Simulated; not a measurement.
## Pressure against volume in TaIr2PtAu3

The structure comes from a generated guess, relaxed at this level; another structure or a mixture of phases may lie lower.

Method: DFT PBE, scalar-relativistic, plane waves, PAW. Cutoff 420 eV, Γ-centred 8×8×4 mesh (7-atom cell), Gaussian smearing of 0.10 eV, no spin polarisation.

```xyz
7
Lattice="3.9192 0.0000 0.0000 0.0000 3.9192 0.0000 0.0000 0.0000 8.1630" Properties=species:S:1:pos:R:3 pbc="T T T"
Ta    0.0000    0.0000    7.5626
Ir    1.9596    0.0000    1.0388
Ir    0.0000    1.9596    1.0388
Pt    1.9596    1.9596    3.0556
Au    0.0000    0.0000    3.2435
Au    1.9596    0.0000    5.4331
Au    0.0000    1.9596    5.4331
```

The cell was set to several volumes, with shape and atoms relaxed at each where symmetry leaves them free. Pressure is positive in compression, and energies count from the lowest row. No row has a gap on its mesh.

```
row  V (Å³/atom)  P (GPa)  ΔE (meV/atom)
  1       15.763    31.61          183.3
  2       16.300        ?              ?
  3       16.838    12.64           39.2
  4       17.375     5.65            9.0
  5       17.913    -0.01            0.0
  6       18.450    -4.52            8.0
  7       18.987    -8.02           29.4
  8       19.704   -11.14           73.3
```

Question: Find B = −V·ΔP/ΔV from rows 4 and 6 and from rows 1 and 3, and from the two its slope B′ and its value B0 at zero pressure.

Answer: Rows 4 and 6 give −(17.375 + 18.450)/2 × (-4.52 − (5.65))/(18.450 − 17.375) = 169.5 GPa at a mean pressure of 0.57 GPa. Rows 1 and 3 give −(15.763 + 16.838)/2 × (12.64 − (31.61))/(16.838 − 15.763) = 287.6 GPa at a mean pressure of 22.12 GPa. So B′ = (287.6 − 169.5)/(22.12 − (0.57)) = 5.48 and B0 = 169.5 − 5.48 × (0.57) = 166.4 GPa. A third-order Birch–Murnaghan fit to all the energies gives B0 = 166.1 GPa and B′ = 6.4.

Question: Estimate the pressure and energy of row 2.

Answer: From row 5, V0 = 17.913 × (1 + (-0.01)/166.4) = 17.912 Å³/atom. Murnaghan's form P = (B0/B′)·[(V0/V)^B′ − 1] gives (166.4/5.48) × [(17.912/16.300)^5.48 − 1] = 20.55 GPa; the computed pressure is 21.20 GPa, so the estimate is off by -0.65 GPa. The work of compression from row 3, with the mean of the two pressures, gives ΔE = 39.2 + (20.55 + 12.64)/2 × (16.838 − 16.300)/160.2 × 1000 = 94.9 meV/atom (1 eV/Å³ = 160.2 GPa); the computed value is 95.4 meV/atom.

Spin–orbit coupling, which can matter for Au, Ir, Pt and Ta, is left out. All volumes keep the k mesh of the relaxed cell. A later test with randomly moved atoms came back to the same energy, though modes that don't fit the test's cell weren't probed.

Run times: 9 of the runs behind this (inputs of 7 atoms; 1 unconverged or failed) lasted 3.5 to 5.9 min of wall time each (median 4 min), on one thread of Arm Neoverse V1. For example: PBE fixed-volume relaxation (7 runs), 3.5 to 5.1 min each; PBE cell relaxation, 5.9 min. Launch command: `dft run input.yaml --threads 1 --pin off --max-ram 2560MiB --backend cpu --events-out ev --progress --plain --runs-dir out`. Each time covers all that its run computed. The hosts were shared with other jobs. The program was a development build.
